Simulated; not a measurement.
ZnO (rock salt, Fm-3m), a = b = c = 4.330 Å, α = β = γ = 90.00°; the cell used has 2 atoms.

Relaxed with PBE.

Question: Which orbitals make up the states near the band edges in PBE in a plane-wave PAW code?

Answer: Top 1 eV of the valence band: O 2p 79 %, Zn 3d 19 %. Bottom 1 eV of the conduction band: Zn 4s 53 %, O 2s 28 %, O 2p 18 %. Projections are on Löwdin-orthogonalised atomic valence shells; empty p or d shells of many metals are not among them.

Question: Tabulate the density of states.

Answer: States/eV per cell of 2 atoms, in 0.25 eV bins, energy from the valence-band maximum.

```tsv
E (eV)	total	Zn 3d	O 2p	Zn 4s
-7.21	0.00	0.00	0.00	0.00
-6.96	0.20	0.07	0.09	0.04
-6.71	0.52	0.19	0.23	0.10
-6.46	0.99	0.40	0.42	0.15
-6.21	1.82	0.82	0.74	0.23
-5.96	1.99	0.97	0.80	0.19
-5.71	2.25	1.44	0.70	0.08
-5.46	8.40	6.19	2.09	0.03
-5.21	4.96	4.24	0.68	0.01
-4.96	2.30	2.08	0.20	0.00
-4.71	3.49	3.39	0.09	0.00
-4.46	12.24	12.05	0.13	0.01
-4.21	0.85	0.79	0.03	0.00
-3.96	0.27	0.20	0.06	0.00
-3.71	2.10	1.28	0.62	0.16
-3.46	3.50	1.85	1.21	0.33
-3.21	1.41	0.63	0.52	0.18
-2.96	1.07	0.33	0.59	0.09
-2.71	1.13	0.26	0.77	0.05
-2.46	1.05	0.21	0.77	0.03
-2.21	1.16	0.22	0.87	0.02
-1.96	1.39	0.26	1.04	0.04
-1.71	1.52	0.27	1.16	0.03
-1.46	1.65	0.27	1.31	0.02
-1.21	1.72	0.26	1.39	0.02
-0.96	1.51	0.26	1.20	0.01
-0.71	1.44	0.26	1.13	0.01
-0.46	1.45	0.27	1.15	0.00
-0.21	1.46	0.28	1.16	0.00
0.04	0.16	0.03	0.12	0.00
0.29	0.00	0.00	0.00	0.00
0.54	0.00	0.00	0.00	0.00
0.79	0.00	0.00	0.00	0.00
1.04	0.00	0.00	0.00	0.00
1.29	0.01	0.00	0.00	0.01
1.54	0.02	0.00	0.00	0.01
1.79	0.02	0.00	0.01	0.01
2.04	0.03	0.00	0.01	0.01
2.29	0.04	0.00	0.01	0.02
2.54	0.05	0.00	0.01	0.02
2.79	0.06	0.00	0.02	0.03
3.04	0.07	0.00	0.02	0.03
3.29	0.08	0.00	0.03	0.04
3.54	0.10	0.00	0.03	0.05
3.79	0.11	0.00	0.04	0.06
4.04	0.14	0.00	0.04	0.07
4.29	0.21	0.00	0.05	0.13
4.54	0.30	0.00	0.06	0.19
4.79	0.39	0.00	0.08	0.25
5.04	0.54	0.00	0.12	0.35
5.29	0.64	0.00	0.13	0.39
5.54	0.70	0.00	0.13	0.40
```

This is a known high-pressure phase of the composition, computed here at zero pressure and temperature. The cell was relaxed with PBE under the symmetry of its start; phonons on a q-mesh show no instability. The volume moved by 21 % from the start of the relaxation.

Potentials: the later of the program's two PAW sets.
